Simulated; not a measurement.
Computed with an electronic-structure code (plane waves, PAW, 420 eV cutoff): PBEsol, scalar-relativistic, collinear spin, 6×6×6 k-mesh, Gaussian smearing of 0.05 eV. The datasets are the program's generated set soft_2.

The calculation on Th3X, where X is one element, gave:

```
Space group                                           : Pm-3m (No. 221)
Conventional cell                                     : a = 4.848 Å, b = 4.848 Å, c = 4.848 Å, α = 90.00°, β = 90.00°, γ = 90.00°
Volume                                                : 28.48 Å³/atom
Band gap                                              : zero (metallic)
Density of states at the Fermi level                  : 1.5 states/(eV·atom)
Magnetic state                                        : non-magnetic (the starting moments died out)
Site spin moments                                     : none
f electrons (orthogonalised atomic orbitals)          : X 1.67; Th 0.64
Formation energy from the elements (0 K, uncorrected) : 0.09 eV/atom (unstable against the elements)
```

Sites: X on 1a, Th on 3c.

**Question.** Which element is X?
A. Bi
B. Ra
C. Pa
D. Fr

**Answer.** C. X is Pa, so the compound is Th3Pa.

The chain of runs began from a structure of the Materials Project database, expanded in volume; all values here are this work's own. Such entries can be computed or ordered models and not known phases.

Scalar-relativistic only: spin–orbit splittings of the heavy atoms' levels are missing. The starting moments died out; a magnetic state reached from other starts isn't excluded.

Time and hardware: the run behind this (4 atoms in its input, 2 SCF iterations) took 8.9 s on 4 threads (processor not recorded). The program was a development build.
